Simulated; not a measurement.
## Phonons of ThNF

Level of theory: DFT, PBEsol, scalar-relativistic, no spin polarisation; plane waves to 420 eV with PAW datasets, Gaussian smearing of 0.05 eV; PAW files: the program's generated set soft_2.

```
F N Th
1.0
     1.98680    1.14708    6.72849
    -1.98680    1.14708    6.72849
     0.00000   -2.29416    6.72849
F N Th
2 2 2
Cartesian
  0.0000 0.0000 2.6521
  0.0000 0.0000 17.5333
  0.0000 0.0000 12.5687
  0.0000 0.0000 7.6168
  0.0000 0.0000 14.9121
  0.0000 0.0000 5.2734
```

The chain of runs began from a structure of the Materials Project database, expanded in volume; all values here are this work's own. Such entries can be computed or ordered models and not known phases.

Force constants come from finite displacements in a 2×2×2 supercell (the unit cell's 8×8×8 k-mesh, folded to it); the long-range dipole term is included. Points in reciprocal vectors of this cell: Γ = (0.000, 0.000, 0.000), T = (0.500, 0.500, 0.500), H2 = (0.814, 0.186, 0.500), H0 = (0.500, -0.186, 0.186), L = (0.500, 0.000, 0.000), S0 = (0.343, -0.343, 0.000), S2 = (0.657, 0.000, 0.343), F = (0.500, 0.000, 0.500).

Frequencies at the named points (cm⁻¹, imaginary ones negative):
```tsv
point	ω (cm⁻¹)
Γ	0 0 0 100 100 171 209 209 264 264 297 362 412 412 465 465 495 625
T	45 45 86 93 93 153 209 209 261 261 291 365 414 414 464 464 494 625
H2	103 104 137 152 171 172 189 201 206 272 273 277 384 390 447 534 564 564
H0	103 104 137 152 171 172 189 201 206 272 273 277 384 390 447 534 564 564
L	86 118 122 126 169 175 197 204 220 268 269 278 366 405 431 467 587 623
S0	103 104 138 154 170 171 186 203 204 272 274 275 382 391 447 538 562 563
S2	103 104 138 154 170 171 186 203 204 272 274 275 382 391 447 538 562 563
F	85 93 115 119 172 176 200 204 212 272 281 293 366 409 424 467 592 617
```

Task: Is the structure dynamically stable along this path, and where does the spectrum end?

Result: Yes: no branch is imaginary beyond numerical noise. The highest frequency is 628 cm⁻¹, between L and Γ. Points that don't fit the supercell are interpolated. At Γ the polar modes depend on the direction of approach; the table gives the limit along the path's first leg.

Task: What does the harmonic approximation give for the vibrational free energy, entropy and heat capacity?

Result: Zero-point energy 52.6 meV/atom.
| T (K) | F_vib (meV/atom) | S (J/K per mole of atoms) | C_V (J/K per mole of atoms) |
| --- | --- | --- | --- |
| 100 | 50.3 | 6.6 | 10.3 |
| 200 | 38.3 | 16.3 | 17.6 |
| 300 | 17.2 | 24.1 | 20.9 |
| 400 | -11.2 | 30.4 | 22.4 |
| 500 | -45.4 | 35.5 | 23.3 |
| 600 | -84.4 | 39.8 | 23.7 |
| 700 | -127.6 | 43.4 | 24.1 |
| 800 | -174.3 | 46.7 | 24.3 |
| 900 | -224.2 | 49.5 | 24.4 |
| 1000 | -276.9 | 52.1 | 24.5 |

The highest mode, 628 cm⁻¹, is worth 900 K. At 300 K the heat capacity has reached 84 % of the classical limit 3R = 24.9 J/K per mole of atoms, since the stiffer modes are still partly frozen out.

These numbers lack spin–orbit coupling.

Cost: the PBEsol phonon run behind this took 24 min (wall time) on 4 threads (processor not recorded). The program was a development build.
